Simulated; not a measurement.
Cs (fcc (Cu type)), relaxed and computed with several functionals (plane waves, PAW).

| functional | a (Å) |
|---|---|
| PBEsol | 7.569 |
| LDA | 7.294 |
| r²SCAN | (withheld) |

Problem. What belongs in the gaps?

Solution. 
- r²SCAN, a (Å): 7.912

Not the usual ambient phase: Cs, fcc (Cu type). All cells were relaxed under the symmetry of their starts (and spin orders); stability against distortions was not tested throughout. Scalar-relativistic: spin–orbit coupling is off unless named, which matters more the heavier the elements.

Potentials: the earlier of the program's two PAW sets. The files were generated under PBE; for other functionals the program regenerates the frozen cores, and for LDA and PBEsol the local potential too.

The program is a plane-wave DFT code.
